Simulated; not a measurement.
## Settings compared: Cs2HgS2

The command:

```bash
dft run input.yaml --threads 1 --pin off --max-ram 2560MiB --backend cpu --events-out ev --progress --plain --runs-dir out
```

The input file (plane waves):

```yaml
crystal:
  lattice:
    - [8.137318, 0.0, 0.0]
    - [0.0, 10.270147, 0.0]
    - [0.0, 0.0, 4.683812]
  atoms:
    - { symbol: Hg, position: [0.5, 0.5, 0.0] }
    - { symbol: Hg, position: [0.0, 0.0, 0.0] }
    - { symbol: Cs, position: [0.39222, 0.83311, 0.5] }
    - { symbol: Cs, position: [0.60778, 0.16689, 0.5] }
    - { symbol: Cs, position: [0.89222, 0.66689, 0.5] }
    - { symbol: Cs, position: [0.10778, 0.33311, 0.5] }
    - { symbol: S, position: [0.23025, 0.59445, 0.0] }
    - { symbol: S, position: [0.76975, 0.40555, 0.0] }
    - { symbol: S, position: [0.73025, 0.90555, 0.0] }
    - { symbol: S, position: [0.26975, 0.09445, 0.0] }
  symmetry: { tolerance: 0.0003 }
kpoints:
  mp_grid: { grid: [3, 2, 4], shift: [0, 0, 0] }
magnetization:
  spin_polarized: false
scf:
  occupations: { method: fermi_dirac }
hamiltonian:
  pseudopotentials: { kind: paw }
  xc: pbe
basis:
  ecutwfc: 420
output:
  forces: true
  stress: true
  eigenvalues: true
```

Origin of the cell: a known structure type with other elements, at an estimated volume, so it need not be a known compound.

The smearing width isn't typed, so it takes its default of 0.1 eV.

Output of this run (shortened):

```
Pseudopotentials: kind: paw
Pseudopotential: Hg, paw, valence charge 20, recommended cutoff 420 eV (normal), Hg.paw
Pseudopotential: Cs, paw, valence charge 9, recommended cutoff 420 eV (normal), Cs.paw
Pseudopotential: S, paw, valence charge 6, recommended cutoff 420 eV (normal), S.paw
Functional definition: PBE
  exchange = pbe_x(kappa = kappa, mu = beta*pi^2/3)
  correlation = pbe_c(beta = beta)
Crystal: 10 atoms, lattice volume = 391.433 Å³
Basis set: ecut = 420 eV, 7635 PW (Γ), exchange–correlation on 120×144×64 points (8 copies of the dense FFT grid, shifted against one another)
Bands: 60, of which v1, the nominal top of the filled ones, is band 50 counted from 1 (49 counted from 0)
Symmetry: 8 space group operations
Space group: Pbam (ITA 55), of the structure as read, at distance tolerance 2.2e-3 Å
[… 7 lines left out …]
Initial density: superposition of atomic densities (neutral atoms: chi_scale 0, normalization atom), corrected by the library's trained network
Functional: x = pbe(κ = 0.804, μ = 0.219515), c = pbe(β = 0.066725)
SCF iter   1: F=—  HF=-53926.885566 eV  Δρ=7.78e-4  dr2=2.11e-3
SCF iter   2: F=—  HF=-53926.890851 eV  Δρ=5.83e-4  dr2=2.21e-3
SCF iter   3: F=—  HF=-53926.890770 eV  Δρ=2.83e-4  dr2=3.05e-4
SCF iter   4: F=—  HF=-53926.890955 eV  Δρ=7.51e-5  dr2=3.34e-5
SCF iter   5: F=—  HF=-53926.891466 eV  Δρ=2.98e-5  dr2=8.11e-6
SCF iter   6: F=—  HF=-53926.891467 eV  Δρ=8.19e-6  dr2=5.06e-7
SCF iter   7: F=-53926.891468 eV  HF=-53926.891468 eV  Δρ=2.30e-6  dr2=7.30e-8
SCF 1 converged in 7 iterations: F = -53926.891468 eV  dr2 = 7.30e-8
SCF converged after 7 iterations
Free energy (F): -53926.891468 eV
Harris-Foulkes:  -53926.891468 eV  (|F-HF|=4.39e-8)
Internal energy: -53926.891425 eV  (E = F + TS)
E sigma→0 (E₀):  -53926.891446 eV
Entropy (-TS):   -0.000043 eV (-0.004 meV/atom)
Fermi energy:    5.393505 eV
--- Per-component energies (eV) ---
  E_band       = -1372.487524
  E_kinetic    = 2199.661165
  E_local      = -10090.360163  (includes V_loc(G=0)·N_el)
  E_nonlocal   = 377.068990
  E_hartree    = 4252.631613
  E_xc         = -1527.004433
  E_vxc        = -1380.291396  (∫ρ·V_xc dr)
  E_paw        = -42555.441609  (= ΣΔE_a)
  E_vpaw       = -983.841309  (= ΣTr[D̂ρ^β])
  E_aug_tail   = 0.001859  (compensation charges beyond the density's cutoff)
  E_ewald      = -6583.448847
  E_smearing   = -0.000043  (= −TS)
  Σ components = -53926.891468   (vs F -53926.891468, Δ=0.00e0)
--- Forces (eV/Å), atoms counted from 1 ---
  atom   1  Hg     0.000000    -0.000000     0.000000
  atom   2  Hg     0.000000    -0.000000     0.000000
  atom   3  Cs    -0.017877    -0.002356    -0.000000
[… 2 lines left out …]
  atom   6  Cs     0.017877    -0.002356     0.000000
  atom   7  S      0.695034    -0.288288    -0.000000
  atom   8  S     -0.695034     0.288288     0.000000
  atom   9  S      0.695034     0.288288     0.000000
  atom  10  S     -0.695034    -0.288288    -0.000000
  max |Σ_I F_I| component: 1.11e-16 eV/Å
--- Stress (GPa, compression-positive) ---
       -2.068496       0.000000       0.000000
        0.000000      -0.215274      -0.000000
        0.000000      -0.000000       0.085189
  P = ⅓ Tr σ = -0.7329 GPa (-7.329 kbar)
```

The same input was run again with these changes:

1. `basis.ecutrho_ratio` default → 9; `scf.algorithm` default → direct_min; `hamiltonian.xc` pbe → lda
2. `hamiltonian.xc` pbe → pbesol
3. `scf.mixing.preconditioner` default → ldos
4. `scf.max_iter` default → 5

| run | end | SCF iterations | P (GPa) | max force component (eV/Å) | moment (μB) | ΔE(σ→0) (meV/atom) |
| --- | --- | --- | --- | --- | --- | --- |
| base | converged | 7 | -0.73 | 0.695 | – | 0 |
| 1 | converged | 8 | -3.30 | 0.992 | – | – |
| 2 | converged | 7 | -2.16 | 0.886 | – | – |
| 3 | converged | 7 | -0.73 | 0.695 | – | 0.00 |
| 4 | SCF not converged | 5 | – | – | – | – |

Energies are compared only where functional, datasets, charge and starting cell are the same.

Caveats of the base run: no spin-orbit coupling, though heavy elements are present.

The base run ran for 14 s on 1 thread of Intel(R) Xeon(R) 6975P-C (Granite Rapids), with other jobs on the host, peak memory 0.72 GiB, from the program's own first density.
